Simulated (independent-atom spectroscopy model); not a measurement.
X-ray reflectivity of SiC / Si

Calculated: specular X-ray reflectivity by Parratt recursion with Névot-Croce roughness and Henke factors; no beam divergence or background; θ is the grazing angle of incidence, not 2θ. Photon energy 8047.8 eV; layers from the top.

```
layer  density (g/cm³)  thickness (nm)  roughness of its top (nm)
  SiC             3.09            1.65                       0.13
   Si             2.33       substrate                       0.55
```

```
θ (°)  log₁₀ R
  0.1    -0.01
 0.15    -0.02
  0.2    -0.04
 0.25    -0.81
  0.3    -1.34
 0.35    -1.68
  0.4    -1.94
 0.45    -2.16
  0.5    -2.34
 0.55    -2.49
  0.6    -2.63
 0.65    -2.76
  0.7    -2.88
 0.75    -2.98
  0.8    -3.09
 0.85    -3.18
  0.9    -3.27
 0.95    -3.36
    1    -3.44
 1.05    -3.53
  1.1    -3.61
 1.15    -3.68
  1.2    -3.76
 1.25    -3.83
  1.3    -3.91
 1.35    -3.98
  1.4    -4.05
 1.45    -4.12
  1.5    -4.19
 1.55    -4.26
  1.6    -4.33
 1.65    -4.39
  1.7    -4.46
 1.75    -4.52
  1.8    -4.58
 1.85    -4.65
  1.9    -4.70
 1.95    -4.76
    2    -4.82
 2.05    -4.87
  2.1    -4.93
 2.15    -4.98
  2.2    -5.02
 2.25    -5.07
  2.3    -5.12
 2.35    -5.16
  2.4    -5.20
 2.45    -5.24
  2.5    -5.28
 2.55    -5.32
```

The reflectivity stays below one half from 0.25° on. Away from its ends the grid shows no minima deeper than 0.02 in log₁₀ R, and log₁₀ R is -5.3 at 2.55°.
